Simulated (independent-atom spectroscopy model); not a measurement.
Model calculation of the angle-resolved photoelectron peak ratio of a uniform film on a substrate, with effective attenuation lengths from TPP-2M inelastic mean free paths (nominal band gaps) corrected for elastic scattering by the single-scattering albedo, Dirac-Hartree-Slater cross sections, magic-angle geometry in the dipole approximation. Angles are from the surface normal. Film VO₂ (4.43 g/cm³) on SiC (3.21 g/cm³), photon energy 9251.7 eV, peaks V 1s (film) and Si 1s (substrate).

Attenuation lengths: 5.60 nm for the film peak in the film, 10.1 nm for the substrate peak in the film and 11.2 nm in the substrate.

Problem. The model is R = R∞·[1 − exp(−d/(L_f cos θ))]/exp(−d/(L_s cos θ)), with L_f and L_s the lengths of the film and substrate peaks in the film, and R∞ = 2.102 the ratio of the two bulk signals. How thick is the film?

```csv
emission angle (°),film/substrate ratio
0,1.26
10,1.28
20,1.34
30,1.47
40,1.67
45,1.83
50,2.03
55,2.31
```

Solution. d = 3.2 nm. At normal emission 1 − exp(−d/L_f) = 0.435 and exp(−d/L_s) = 0.728, which gives R ≈ 1.26.
